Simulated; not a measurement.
How far is this Sb₅Se from the hull?

These are results of an electronic-structure code, DFT PBE, scalar-relativistic, plane waves, PAW, not measurements. Settings: cutoff 420 eV, Γ-centred meshes spaced at most about 0.3 Å⁻¹, and about 0.25 Å⁻¹ or finer for metals (2π included), Gaussian smearing. No spin polarisation.

Formation energies are uncorrected and refer to the elements' standard structures at the same level.

These are static total energies at zero pressure. Weakly bound directions are ill-defined at this level, which has no dispersion term (Sb2Se3 Pnma). These runs have no spin–orbit coupling, which can matter for Sb. The reference form of Se is held partly by dispersion forces, which this level lacks.

The competitors are the elements and 2 reference phases of this chemical system (from databases or known types: Sb2Se3, SbSe), relaxed at the same level; other known phases may be missing.

The candidate was reached from: MgHg5 type (P-62m).

```yaml
crystal:
  lattice:
    - [7.03444, 0.00000, 0.00000]
    - [-3.51722, 6.09200, 0.00000]
    - [0.00000, 0.00000, 4.05198]
  atoms:
    - { symbol: Sb, position: [0.00000, 0.67642, 0.50000] }
    - { symbol: Sb, position: [0.67642, 0.00000, 0.50000] }
    - { symbol: Sb, position: [0.32358, 0.32358, 0.50000] }
    - { symbol: Sb, position: [0.66667, 0.33333, 0.00000] }
    - { symbol: Sb, position: [0.33333, 0.66667, 0.00000] }
    - { symbol: Se, position: [0.00000, 0.00000, 0.00000] }
```

Q: Where does it stand against these competitors?

A: Not stable. Its formation energy is 0.136 eV/atom. The lowest competing mixture at this composition is this:

```csv
phase,space group,source,share of atoms,ΔE_f (eV/atom)
Sb,-,element,0.7222,-0.0015
Sb2Se3,Pnma (No. 62),Materials Project,0.2778,-0.263
```

The lowest database cell of Sb (-0.0015) lies slightly below the reference, hence the non-zero entry.

The mixture lies at -0.074 eV/atom, and the candidate lies 0.21 eV/atom above it. The candidate matches no cell in the subsets of the Crystallography Open Database and the Materials Project at hand. A phase this far over the hull is unlikely to be made.
